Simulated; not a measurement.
Al single point

Input file of the program:

```yaml
crystal:
  lattice:
    - [3.104908, 0.0, 0.0]
    - [1.552449, 2.68893, 0.0]
    - [0.0, 0.0, 5.040896]
  atoms:
    - { symbol: Al, position: [0.66666, 0.66667, 0.25] }
    - { symbol: Al, position: [0.33333, 0.33333, 0.75] }
  symmetry: { tolerance: 0.0003 }
kpoints:
  mp_grid: { grid: [9, 9, 5], shift: [0, 0, 0] }
magnetization:
  spin_polarized: false
scf:
  occupations: { method: cold, width: 0.0125 }
  lower_state_search: "off"
  max_iter: 200
hamiltonian:
  pseudopotentials: { kind: paw }
  xc: r2scan
basis:
  ecutwfc: 500
  fft_grid_basis: typed
output:
  forces: true
  stress: true
  eigenvalues: true
  bader: true
  populations: true
  elf: true
  write_potential: true
  volumetric_format: npy
  dos:
    e_range: [-12, 8]
    de: 0.05
    projected: { site_lists: { Al: [Al] } }
checkpoint:
  read: saved_state
```

The run starts from an earlier solution of this cell. 

Excerpt of what it printed:

```
Warning: the atoms were moved onto the symmetric positions of the space group found under crystal.symmetry.tolerance 3.0e-4 (fractional; no operation is sought that the atoms, as they stand in a round, miss by more than twice it, and no atom is moved by as much as it), and the run uses the moved positions.
Pseudopotentials: kind: paw
Pseudopotential: Al, paw, valence charge 3, recommended cutoff 500 eV (meta_gga), Al.paw
Functional definition: r2SCAN
  exchange = r2scan_x(k0 = k0, k1 = k1, a1 = a1)
  correlation = r2scan_c
Crystal: 2 atoms, lattice volume = 42.086 Å³
Basis set: ecut = 500 eV, 1087 PW (Γ), exchange–correlation on 96×96×160 points (64 copies of the dense FFT grid, shifted against one another)
Bands: 7, of which v1, the nominal top of the filled ones, is band 3 counted from 1 (2 counted from 0)
Symmetry: 24 space group operations
Space group: P63/mmc (ITA 194), of the structure as read, at distance tolerance 1.0e-3 Å
k-points: 36 of 405
Initial density: read from a saved state, or passed on in memory by an earlier SCF of this step, an earlier step, the calling program or the single point that the run made first
Functional: x = r2scan, c = r2scan; τ floored in thin density (d = 2e-4 eV/Å³)
SCF iter   1: F=—  Δρ=5.71e-4  dr2=2.06e-4  dr2_τ=1.89e-5
SCF iter   2: F=—  S|Δr|=    0.00e0  Δρ=2.65e-4  dr2=4.37e-5  dr2_τ=1.96e-7
SCF iter   3: F=—  S|Δr|=    0.00e0  Δρ=1.80e-5  dr2=1.52e-7  dr2_τ=7.54e-10
SCF iter   4: F=-1080.2149 eV  S|Δr|=    0.00e0  Δρ=3.20e-6  dr2=4.25e-9  dr2_τ=1.44e-11
Free energy (F): -1080.2149 eV
Harris-Foulkes:  -1080.2149 eV  (|F-HF|=9.47e-9)
Internal energy: -1080.2148 eV  (E = F + TS)
E sigma→0 (E₀):  -1080.2149 eV
Entropy (-TS):    0.0000 eV (-0.047 meV/atom)
Fermi energy:    5.7515 eV
--- Per-component energies (eV) ---
  E_band       = 9.6021
  E_kinetic    = 39.2411
  E_local      = 12.7576  (includes V_loc(G=0)·N_el)
  E_nonlocal   = 18.9010
  E_hartree    = 0.2100
  E_xc         = -70.1160
  E_vxc        = -57.9845  (∫ρ·V_xc dr)
  E_paw        = -945.5138  (= ΣΔE_a)
  E_vpaw       = -6.1704  (= ΣTr[D̂ρ^β])
  E_aug_tail   =  0.0000  (compensation charges beyond the density's cutoff)
  E_vtau       = 2.4372  (kinetic-family band-sum trace: ∫τ·v_τ [+ j·A + Jᵃ·Aᵃ] dr)
  E_ewald      = -135.5746
  E_core_change = -0.1202  (= ΣΔE_core)
  E_smearing   =  0.0000  (= −TS)
--- Stress (GPa, compression-positive) ---
      -13.1862       0.0000       0.0000
        0.0000     -13.1862       0.0000
        0.0000       0.0000     -11.1139
  P = ⅓ Tr σ = -12.4955 GPa (-124.955 kbar)
--- Bader charges: 2 sites ---
  site symbol  charge [e]  shift [e]
     0     Al      0.0000     0.0000
     1     Al      0.0000     0.0000
```

Origin: a known structure type with other elements, at an estimated volume, so it need not be a known compound.

Run time: the run behind this (2 atoms in its input) took 11 s of wall time on one thread (processor not recorded). The program was a development build.
